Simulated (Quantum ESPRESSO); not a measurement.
Field gradients of RbMgF₃ from the PAW reconstruction of the field gradient on a scalar-relativistic PBE ground state (a modified build of Quantum ESPRESSO, JTH datasets), 22.5 Ha, k-mesh 6×6×6 through Γ:

```
CELL_PARAMETERS angstrom
      4.07721     0.00000     0.00000
      0.00000     4.07721     0.00000
      0.00000     0.00000     4.01636
ATOMIC_POSITIONS crystal
  Rb 0.00000 0.00000 0.00000
  Mg 0.50000 0.50000 0.50000
  F  0.00000 0.50000 0.50000
  F  0.50000 0.00000 0.50000
  F  0.50000 0.50000 0.00000
```
The cell was made here from a computed Materials Project entry: strained by -1 % along the cube axis and by +0.5 % across it, atoms relaxed (PBE without dispersion, pw.x of Quantum ESPRESSO, symmetry kept). The parent is RbMgF3 in Pm-3m; whether this form has been observed was not checked. Stability against distortions was not tested.

Vzz is the sum of three terms, each taken along its main axis: the smooth valence density, the ions (nucleus and frozen core) with the augmentation charges of all other spheres, and the all-electron minus smooth density in the atom's own sphere. The split hangs on the datasets.  Cores are frozen. Against all-electron runs on small test molecules, this scheme's |Vzz| missed by −6 to +4 % (−29 % in KF) on F. Mg had no test against all-electron runs.

```csv
site,smooth valence density,ions and other spheres,own sphere,Vzz (a.u.)
Mg (atom 2),-0.021,0.019,(withheld),(withheld)
"F1 (atoms 3, 4)",-0.053,0.152,(withheld),(withheld)
F2 (atom 5),-0.069,0.168,(withheld),(withheld)
```

Task: What belongs in the gaps?

Result: 
- Mg (atom 2), own sphere: -0.035
- Mg (atom 2), Vzz (a.u.): -0.037
- F1 (atoms 3, 4), own sphere: 0.472
- F1 (atoms 3, 4), Vzz (a.u.): 0.571
- F2 (atom 5), own sphere: 0.458
- F2 (atom 5), Vzz (a.u.): 0.557
